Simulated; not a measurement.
Input:

LaAs:
```
CELL_PARAMETERS angstrom
      0.00000     3.09730     3.09730
      3.09730     0.00000     3.09730
      3.09730     3.09730     0.00000
ATOMIC_POSITIONS crystal
  La 0.00000 0.00000 0.00000
  As 0.50000 0.50000 0.50000
```

This is the PBE-relaxed structure.

Question: All from DFT-PBE with PAW potentials, unless another level is named. Predict the highest zone-centre frequency.

Answer: 123 cm⁻¹.

Question: What about the Young's modulus?

Answer: 98.4 GPa.

Space group Fm-3m (rock salt). The workflow started from a Materials Project entry (that database holds measured and hypothetical structures alike); the Crystallography Open Database files this formula in space group No. 225, but the cells were not matched. Its standing as an ambient phase is unchecked. The PBE relaxation kept the symmetry of its start; of distortions, only those at the zone centre were tested. A small band overlap can be real or an error of a semilocal functional. As this level gives no gap, phonon frequencies hold no LO–TO term and depend on the k-mesh and smearing (Fermi–Dirac, 0.1 eV here). Spin–orbit coupling is left out wherever it is not named.

Potentials: the later of the program's two PAW sets.
